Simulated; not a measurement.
The cell whose phonons are given is a generated cell of ZnSnP2: the first start was made by placing the elements on the sites of a structure type, and the end was not matched to a known phase here, so it may be hypothetical.

Phonons of a relaxed structure of ZnSnP$_{2}$ by density-functional perturbation theory (low response-accuracy setting, no LO–TO term) at Γ and zone-boundary points with q components 0 or ½ of the primitive reciprocal vectors. The numbers are results of PBEsol (plane waves to 420 eV, PAW, scalar-relativistic), not measurements. Γ-centred k-mesh 10×10×18, Fermi–Dirac smearing 0.05 eV. The values are rounded to 5 cm⁻¹; in metals and narrow-gap cells they move by 10 % and more with mesh and smearing.

```
CELL_PARAMETERS angstrom
      5.27508     0.00000     0.00000
      0.00000     5.27508     0.00000
      0.00000     0.00000     2.67593
ATOMIC_POSITIONS crystal
  Zn 0.50000 0.50000 0.50000
  Sn 0.00000 0.00000 0.00000
  P  0.00000 0.50000 0.00000
  P  0.50000 0.00000 0.00000
```

Space group P4/mmm (No. 123).

Question: Is this structure dynamically stable at those wavevectors?

Answer: It is dynamically unstable: imaginary modes at Γ (100i cm⁻¹), X (½, 0, 0) (100i cm⁻¹), M (½, ½, 0) (135i cm⁻¹), Z (0, 0, ½) (280i cm⁻¹).

Question: Give the phonon wavenumbers.

Answer: 
```
q                                  wavenumbers (cm⁻¹; i marks imaginary)
-----------  -----------------------------------------------------------
Γ                         100i, 90i, 85i (×2), 0 (×3), 65 (×3), 265 (×2)
X (½, 0, 0)      100i, 85i (×2), 80i, 40, 50, 55, 65 (×2), 140, 255, 300
M (½, ½, 0)    135i, 105i (×2), 50i, 50, 60, 65 (×2), 145 (×2), 280, 310
Z (0, 0, ½)  280i, 210i, 60i (×2), 45i (×2), 20 (×2), 155, 275, 290 (×2)
```

Question: The atoms are displaced along the most unstable mode at Z (0, 0, ½) (largest move 0.15 Å) and cell and atoms are relaxed. What results?

Answer: The pattern moves Zn by 0.00, Sn by 0.06, P by 1.00 (largest amplitude of each element, relative to the largest of all) and lowers the symmetry to P4/mmm (No. 123) in a cell of 8 atoms. On relaxation it does not go back: it reaches P4/mmm (No. 123), 0.07 eV/atom below the parent; volume +5.5 %.

Space group P4/mmm (No. 123); a = b = 5.2946 Å, c = 5.6023 Å, α = β = γ = 90.00°

```json
[
 {"atom": "Zn", "site": "1c", "symmetry": "4/mmm", "x": "0.5000", "y": "0.5000", "z": "0.0000"},
 {"atom": "Zn", "site": "1d", "symmetry": "4/mmm", "x": "0.5000", "y": "0.5000", "z": "0.5000"},
 {"atom": "Sn", "site": "2g", "symmetry": "4mm", "x": "0.0000", "y": "0.0000", "z": "0.2432"},
 {"atom": "P", "site": "4i", "symmetry": "2mm.", "x": "0.0000", "y": "0.5000", "z": "0.3048"}
]
```

Question: The atoms are displaced along the most unstable mode at M (½, ½, 0) (largest move 0.15 Å) and cell and atoms are relaxed. What results?

Answer: The pattern moves Zn by 0.00, Sn by 0.00, P by 1.00 (largest amplitude of each element, relative to the largest of all) and lowers the symmetry to P4/mbm (No. 127) in a cell of 8 atoms. On relaxation it does not go back: it reaches P4/mbm (No. 127), 0.14 eV/atom below the parent; volume +5.8 %.

Space group P4/mbm (No. 127); a = b = 7.5330 Å, c = 2.7756 Å, α = β = γ = 90.00°

| atom | site | symmetry | x | y | z |
|---|---|---|---|---|---|
| Zn | 2c | m.mm | 0.0000 | 0.5000 | 0.5000 |
| Sn | 2a | 4/m.. | 0.0000 | 0.0000 | 0.0000 |
| P | 4g | m.2m | 0.1891 | 0.3109 | 0.0000 |

No spin polarisation in the result.
